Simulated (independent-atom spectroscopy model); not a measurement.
Simulated ion backscattering from a thin film (Rutherford cross sections with L'Ecuyer screening, mean atomic weights, no energy loss or resonances); ideal resolution, and atoms about as light as the ion give no peak. Conditions: 1 MeV ⁴He ions, scattering angle 165°.

Q: Which composition gives this spectrum?

```tsv
energy (keV)	relative intensity
366	1.1
610	4.9
916	100.0
```

In this model the signal per atom, relative to the largest, is 0.0112 for the peak at 366, 0.0492 for the peak at 610, 1.00 for the peak at 916.

A. Hf₂S₃O₂
B. HfSO
C. Hf₂S₂O₃
D. Hf₂S₂O

A: B. Assignments: 366 O, 610 S, 916 Hf. Intensity over signal per atom gives O 1.1/0.0112 ≈ 100, S 4.9/0.0492 ≈ 100, Hf 100.0/1.00 ≈ 100, in the ratio 1 : 1 : 1.
